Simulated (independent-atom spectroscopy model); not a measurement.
Line intensities are computed for a thin foil, without absorption or detector efficiency. Only a fixed set of main lines is modelled (Kα, Kβ; from Sc Lℓ, Lη, Lα, Lβ1-4,6,15, Lγ1-3; from Gd Mα and Mβ, which are rough), and Siegbahn partners within 80 eV are merged at their weighted mean. Lines under 0.5 % are left out. Conditions: 200 keV beam, spectrum up to 10 keV.

Q: Every element of the compound shows at least one peak. Which elements are present, and in what ratio?

```tsv
energy (keV)	relative intensity
1.482	3.0
1.542	1.1
1.694	73.0
1.752	31.3
1.823	4.3
2.622	100.0
2.767	0.66
2.816	8.1
3.133	17.8
3.317	6.9
3.389	1.7
3.528	1.8
3.718	0.71
```

In this model the signal per atom, relative to the largest, is 1.00 for the peak at 1.694, 0.913 for the peak at 2.622, 0.975 for the peak at 3.133.

A: Rb₄CdCl₆. Assignments: 1.482 Rb Lℓ, 1.542 Rb Lη, 1.694 Rb Lα1,2, 1.752 Rb Lβ1, 1.823 Rb Lβ3,4, 2.622 Cl Kα1,2, 2.767 Cd Lℓ, 2.816 Cl Kβ1,3, 3.133 Cd Lα1,2, 3.317 Cd Lβ1, 3.389 Cd Lβ3,4, 3.528 Cd Lβ2,15, 3.718 Cd Lγ1. Intensity over signal per atom gives Rb 73.0/1.00 ≈ 73, Cl 100.0/0.913 ≈ 110, Cd 17.8/0.975 ≈ 18, in the ratio 4 : 6 : 1.
